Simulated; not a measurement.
YAs4Si2:
```
CELL_PARAMETERS angstrom
      3.82002     0.00000     0.00000
     -1.91001     3.30823     0.00000
      0.00000     0.00000    47.00000
ATOMIC_POSITIONS crystal
  As 0.33333 0.66667 0.39054
  Si 0.66667 0.33333 0.41298
  As 0.66667 0.33333 0.46241
  Y  0.00000 0.00000 0.50000
  As 0.33333 0.66667 0.53759
  Si 0.33333 0.66667 0.58702
  As 0.66667 0.33333 0.60946
```
Free-standing layer in the xy plane with vacuum along z and no interaction between images.

Relaxed with PBE.

Q: All from PBE (plane waves, PAW), unless another level is named. Give the electronic character.

A: metallic.

Q: Next, the work function?

A: 5.00 eV.

Q: Predict the gap with spin–orbit coupling.

A: none.

Space group P-3m1 (MA2Z4 (octahedral core, outer Z over the far inner Z)-type). The layer was typed in or built on a layer type; whether it exists free-standing was not checked. Symmetry was held in the PBE relaxation; its stability against distortions is not shown here. The workflow began spin-polarised and lost its moments. The cell computed holds one Y atom, so antiferromagnetic order between Y atoms was not within reach. Scalar-relativistic: spin–orbit coupling is off unless named, which matters more the heavier the elements.

Potentials: the later of the program's two PAW sets.
